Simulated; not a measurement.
LiCoS$_{2}$ in space group P-3m1 (No. 164; Li on 1b, Co on 1a, S on 2d) at seven volumes, DFT-LDA with PAW potentials, shape and atoms relaxed at each. One row is withheld.

| V (Å³/atom) | P (GPa) | gap on the k-mesh (eV) |
|---|---|---|
| 12.050 | 9.49 | 0.22 |
| 12.448 | 5.81 | 0.29 |
| 12.845 | 2.69 | 0.35 |
| 13.242 | 0.00 | 0.41 |
| 13.639 | ? | ? |
| 14.037 | -4.20 | 0.51 |
| 14.434 | -5.85 | 0.55 |

**Question.** Fit the shown pressures and predict the withheld one.

**Answer.** P = (3/2)B₀(x^(7/2) − x^(5/2))[1 + (3/4)(B′ − 4)(x − 1)] with x = (V₀/V)^(2/3). Least squares on the six rows gives V₀ = 13.244 Å³/atom, B₀ = 81.9 GPa, B′ = 4.32. At V = 13.639, x = 0.9806 and P = -2.26 GPa. The run itself gave -2.25 GPa.

**Question.** Do the same for the gap.

**Answer.** A parabola in y = ln(V/V₀) gives E_g = 0.41 + (1.8)y + (-2)y² eV; at y = 0.0294 that is 0.46 eV. The run gave 0.46 eV.

The first step of the workflow began from a Materials Project structure, measured or hypothetical; the Crystallography Open Database copy checked does not list it. Whether it is the stable phase at ambient conditions was not checked. The cell was relaxed with LDA under the symmetry of its start; phonons on a q-mesh show no instability. The run is not spin-polarised.

Potentials: the later of the program's two PAW sets.
